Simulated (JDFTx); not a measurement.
An input for JDFTx (a modified build) (Li(110), linear PCM (GLSSA13), water, 1 M KF; bohr, hartree) and the course of its log:

```
lattice \
  8.1894305172 0.0000000000 0.0000000000 \
  0.0000000000 5.7908018465 0.0000000000 \
  0.0000000000 0.0000000000 41.7629473542
coords-type Lattice
ion Li 0.0000000000 0.0000000000 -0.1386588400 0
ion Li 0.5000000000 0.5000000000 -0.0693294200 0
ion Li 0.0000000000 0.0000000000 0.0000000000 0
ion Li 0.5000000000 0.5000000000 0.0693294200 0
ion Li 0.0000000000 0.0000000000 0.1386588400 0
ion-species pseudo/li_pbe_v1.4.upf
elec-cutoff 20 100
elec-ex-corr gga-PBE
coulomb-interaction Slab 001
coulomb-truncation-embed 0 0 0
kpoint-folding 6 8 1
elec-smearing Fermi 0.01
elec-n-bands 18
electronic-scf nIterations 100 energyDiffThreshold 1e-08
fluid LinearPCM
pcm-variant GLSSA13
fluid-solvent H2O
fluid-cation K+ 1
fluid-anion F- 1
fluid-minimize nIterations 400 knormThreshold 1e-11
wavefunction read vac.wfns
elec-initial-eigenvals vac.eigenvals
dump-name f0.$VAR
dump End State Ecomponents EigStats BandEigs Forces ElecDensity IonicPositions Fillings Kpoints Dtot FluidDebug BoundCharge FluidDensity
```

```
[one cycle in 5 is shown, and the last three; fluid-solver lines are left out]
	FillingsUpdate:  mu: -0.089346339  nElectrons: 15.000000
SCF: Cycle:  0   F: -36.177652824015688   dF: -1.172e-02   |Residual|: 1.135e-02   |deigs|: 4.352e-03
	FillingsUpdate:  mu: -0.003203359  nElectrons: 15.000000
SCF: Cycle:  5   F: -35.807760425612059   dF: +3.691e-01   |Residual|: 5.421e-02   |deigs|: 2.564e-02
	FillingsUpdate:  mu: -0.065367899  nElectrons: 15.000000
SCF: Cycle: 10   F: -36.186133396958738   dF: +3.646e-03   |Residual|: 9.092e-03   |deigs|: 6.998e-03
	FillingsUpdate:  mu: -0.022998669  nElectrons: 15.000000
SCF: Cycle: 15   F: -36.200251784358109   dF: -4.373e-01   |Residual|: 1.211e-02   |deigs|: 3.601e-02
	FillingsUpdate:  mu: -0.054158057  nElectrons: 15.000000
SCF: Cycle: 20   F: -36.194370123235252   dF: +7.122e-03   |Residual|: 8.569e-03   |deigs|: 1.992e-02
	FillingsUpdate:  mu: -0.044973100  nElectrons: 15.000000
SCF: Cycle: 25   F: -36.193798421267132   dF: -3.183e-03   |Residual|: 9.332e-03   |deigs|: 3.821e-03
	FillingsUpdate:  mu: -0.022511542  nElectrons: 15.000000
SCF: Cycle: 30   F: -36.200084329887517   dF: -6.283e-04   |Residual|: 1.485e-02   |deigs|: 8.116e-03
	FillingsUpdate:  mu: -0.024525183  nElectrons: 15.000000
SCF: Cycle: 35   F: -36.203644649846382   dF: -3.973e-02   |Residual|: 1.205e-02   |deigs|: 9.349e-03
	FillingsUpdate:  mu: -0.012048159  nElectrons: 15.000000
SCF: Cycle: 40   F: -35.934071775380858   dF: +2.475e-01   |Residual|: 4.989e-02   |deigs|: 2.626e-02
	FillingsUpdate:  mu: -0.028461316  nElectrons: 15.000000
SCF: Cycle: 45   F: -36.201075960714185   dF: -5.780e-03   |Residual|: 1.378e-02   |deigs|: 4.555e-03
	FillingsUpdate:  mu: -0.020007635  nElectrons: 15.000000
SCF: Cycle: 50   F: -36.177661386669222   dF: -5.367e-02   |Residual|: 2.272e-02   |deigs|: 7.705e-03
	FillingsUpdate:  mu: -0.031284344  nElectrons: 15.000000
SCF: Cycle: 55   F: -36.107773557053200   dF: -1.704e-01   |Residual|: 3.671e-02   |deigs|: 2.909e-02
	FillingsUpdate:  mu: -0.066671222  nElectrons: 15.000000
SCF: Cycle: 60   F: -36.201519199523034   dF: -5.893e-02   |Residual|: 2.144e-02   |deigs|: 3.496e-02
	FillingsUpdate:  mu: -0.043309715  nElectrons: 15.000000
SCF: Cycle: 65   F: -36.221950851392194   dF: +5.249e-03   |Residual|: 1.283e-02   |deigs|: 1.508e-02
	FillingsUpdate:  mu: -0.041218343  nElectrons: 15.000000
SCF: Cycle: 70   F: -36.223965992221430   dF: -2.405e-02   |Residual|: 1.338e-02   |deigs|: 4.139e-03
	FillingsUpdate:  mu: -0.041317200  nElectrons: 15.000000
SCF: Cycle: 75   F: -36.234769024492564   dF: -1.472e-02   |Residual|: 1.085e-02   |deigs|: 3.534e-03
	FillingsUpdate:  mu: -0.027550695  nElectrons: 15.000000
SCF: Cycle: 80   F: -36.219619928528410   dF: +4.387e-03   |Residual|: 1.813e-02   |deigs|: 6.655e-03
	FillingsUpdate:  mu: -0.042148518  nElectrons: 15.000000
SCF: Cycle: 85   F: -36.225820527487663   dF: -1.008e-02   |Residual|: 1.412e-02   |deigs|: 6.608e-03
	FillingsUpdate:  mu: -0.056534918  nElectrons: 15.000000
SCF: Cycle: 90   F: -36.232018994780596   dF: -1.012e-02   |Residual|: 1.452e-02   |deigs|: 2.707e-02
	FillingsUpdate:  mu: +0.000808498  nElectrons: 15.000000
SCF: Cycle: 95   F: -36.233017241371869   dF: -1.006e-02   |Residual|: 4.910e-02   |deigs|: 4.947e-02
	FillingsUpdate:  mu: -0.029347591  nElectrons: 15.000000
SCF: Cycle: 97   F: -36.232085689781513   dF: -8.902e-03   |Residual|: 2.146e-02   |deigs|: 5.272e-03
	FillingsUpdate:  mu: -0.017842174  nElectrons: 15.000000
SCF: Cycle: 98   F: -36.231910650996149   dF: +1.750e-04   |Residual|: 2.880e-02   |deigs|: 1.065e-02
	FillingsUpdate:  mu: -0.021458840  nElectrons: 15.000000
SCF: Cycle: 99   F: -36.231763720845500   dF: +1.469e-04   |Residual|: 2.743e-02   |deigs|: 3.544e-03
SCF: None of the convergence criteria satisfied after 100 iterations.
IonicMinimize: Iter:   0  F: -36.231763720845500  |grad|_K:  0.000e+00
IonicMinimize: Converged (|grad|_K<1.000000e-04).
```

This run gave no converged result. The electronic loop ended without meeting its threshold, so the last energy, levels and forces aren't results.
